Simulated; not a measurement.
## CdCu2: input and output

input.yaml

```yaml
crystal:
  lattice:
    - [5.3693421, 0.0, 0.0]
    - [0.0, 5.3693421, 0.0]
    - [0.0, 0.0, 5.3693421]
  atoms:
    - { symbol: Cd, position: [0.0, 0.0, 0.0] }
    - { symbol: Cd, position: [0.5, 0.0, 0.5] }
    - { symbol: Cd, position: [0.5, 0.5, 0.0] }
    - { symbol: Cd, position: [0.0, 0.5, 0.5] }
    - { symbol: Cu, position: [0.38, 0.38, 0.38] }
    - { symbol: Cu, position: [0.12, 0.62, 0.88] }
    - { symbol: Cu, position: [0.88, 0.12, 0.62] }
    - { symbol: Cu, position: [0.62, 0.88, 0.12] }
    - { symbol: Cu, position: [0.62, 0.62, 0.62] }
    - { symbol: Cu, position: [0.88, 0.38, 0.12] }
    - { symbol: Cu, position: [0.12, 0.88, 0.38] }
    - { symbol: Cu, position: [0.38, 0.12, 0.88] }
  symmetry: { tolerance: 0.0003 }
kpoints:
  mp_grid: { grid: [6, 6, 6], shift: [0, 0, 0] }
  band_path:
    path:
      - [0.0, 0.0, 0.0]
      - [0.0, 0.5, 0.0]
      - [0.5, 0.5, 0.0]
      - [0.0, 0.0, 0.0]
      - [0.5, 0.5, 0.5]
      - [0.0, 0.5, 0.0]
      - [0.5, 0.5, 0.5]
      - [0.5, 0.5, 0.0]
      - [0.5, 0.0, 0.0]
    npoints: 8
magnetization:
  spin_polarized: false
scf:
  occupations: { method: fermi_dirac, width: 0.0218 }
  lower_state_search: "off"
  max_iter: 200
hamiltonian:
  pseudopotentials: { kind: paw }
  xc: lda
basis:
  ecutwfc: 420
  fft_grid_basis: typed
output:
  forces: true
  stress: true
  eigenvalues: true
  bader: true
  populations: true
  elf: true
  write_potential: true
  volumetric_format: npy
  dos:
    e_range: [-12, 8]
    de: 0.05
    projected: { site_lists: { Cd: [Cd], Cu: [Cu] } }
checkpoint:
  read: saved_state
```

Command:

```sh
dft run input.yaml --threads 1 --pin off --max-ram 2560MiB --backend cpu --events-out ev --progress --plain --runs-dir out
```

The run starts from an earlier solution of this cell. 

Parts of the output:

```
Free energy (F): -84902.6627 eV
Harris-Foulkes:  -84902.6627 eV  (|F-HF|=5.12e-9)
Internal energy: -84902.6543 eV  (E = F + TS)
E sigma→0 (E₀):  -84902.6585 eV
Entropy (-TS):   -0.0084 eV (-0.699 meV/atom)
Fermi energy:    18.6514 eV
--- Per-component energies (eV) ---
  E_band       = -3961.0239
  E_kinetic    = 4482.7583
  E_local      = -44045.5381  (includes V_loc(G=0)·N_el)
  E_nonlocal   = 3352.3077
  E_hartree    = 19957.0322
  E_xc         = -1438.6670
  E_vxc        = -1841.2409  (∫ρ·V_xc dr)
  E_paw        = -28558.2839  (= ΣΔE_a)
  E_vpaw       = -5823.3662  (= ΣTr[D̂ρ^β])
  E_aug_tail   = 0.0021  (compensation charges beyond the density's cutoff)
  E_ewald      = -38658.9292
  E_core_change = 6.6636  (= ΣΔE_core)
  E_smearing   = -0.0084  (= −TS)
--- Forces (eV/Å), atoms counted from 1 ---
  atom   1  Cd     0.0000     0.0000     0.0000
  atom   2  Cd     0.0000     0.0000     0.0000
  atom   3  Cd     0.0000     0.0000     0.0000
  atom   4  Cd     0.0000     0.0000     0.0000
  atom   5  Cu     0.2459     0.2459     0.2459
  atom   6  Cu    -0.2459    -0.2459     0.2459
  atom   7  Cu     0.2459    -0.2459    -0.2459
  atom   8  Cu    -0.2459     0.2459    -0.2459
  atom   9  Cu    -0.2459    -0.2459    -0.2459
  atom  10  Cu     0.2459     0.2459    -0.2459
  atom  11  Cu    -0.2459     0.2459     0.2459
  atom  12  Cu     0.2459    -0.2459     0.2459
--- Stress (GPa, compression-positive) ---
       48.6323       0.0000       0.0000
        0.0000      48.6323       0.0000
        0.0000       0.0000      48.6323
  P = ⅓ Tr σ = 48.6323 GPa (486.323 kbar)
--- Löwdin populations: 12 sites ---
  site symbol       q [e]
     0     Cd     19.2577
     1     Cd     19.2577
     2     Cd     19.2577
     3     Cd     19.2577
     4     Cu     19.0242
     5     Cu     19.0242
     6     Cu     19.0242
     7     Cu     19.0242
     8     Cu     19.0242
     9     Cu     19.0242
    10     Cu     19.0242
    11     Cu     19.0242
  spilling = 0.0120 (of n_electrons = 232.0000)
--- Bader charges: 12 sites ---
  site symbol  charge [e]  shift [e]
     0     Cd      0.0089     0.0059
     1     Cd      0.0089     0.0059
     2     Cd      0.0089     0.0059
     3     Cd      0.0089     0.0059
     4     Cu     -0.0044     0.0030
     5     Cu     -0.0045     0.0030
     6     Cu     -0.0044     0.0030
     7     Cu     -0.0045     0.0030
     8     Cu     -0.0045     0.0030
     9     Cu     -0.0044     0.0030
    10     Cu     -0.0045     0.0030
    11     Cu     -0.0044     0.0030
```

Origin: a known structure type with other elements, at an estimated volume, so it need not be a known compound. Caveats: atoms or cell far from equilibrium.

Question: How long did it run, and on what?

Answer: Run time, from a saved density: 2.9 min on 1 thread of Intel(R) Xeon(R) Platinum 8488C (Sapphire Rapids), on a shared host, peak memory 1.1 GiB.
